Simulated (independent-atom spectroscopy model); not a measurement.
Ion backscattering of FeRh₂S₄

Material: FeRh₂S₄, density 5.317 g/cm³ (from a DFT-relaxed cell). Calculated for a thin film: kinematic factor at the mean atomic weight, Rutherford cross section in the laboratory frame with L'Ecuyer screening, area = atoms × cross section. Energy loss, isotope splitting and nuclear resonances are left out, resolution is ideal, and atoms about as light as the ion give no peak.

Input settings:

```yaml
task: "rbs"
elements: ["Fe", "Rh", "S"]
counts: [1, 2, 4]
density: 5.317   # g/cm^3
ion: "He"
ion_energy: 2.3   # MeV
scattering_angle: 170   # deg
```

Conditions: 2.3 MeV ⁴He ions, scattering angle 170°.

```csv
energy (keV),assignment,relative intensity,kinematic factor,cross section (b/sr)
1398,S,24.7,0.6076,0.246
1730,Fe,16.6,0.7520,0.663
1971,Rh,100.0,0.8569,1.99
```

Q: How do the shares of the listed intensity compare with the atomic fractions?

A: Rh: 70.7 % of the intensity, 28.6 % of the atoms; S: 17.5 % of the intensity, 57.1 % of the atoms; Fe: 11.8 % of the intensity, 14.3 % of the atoms. The Rutherford cross section grows roughly as Z².
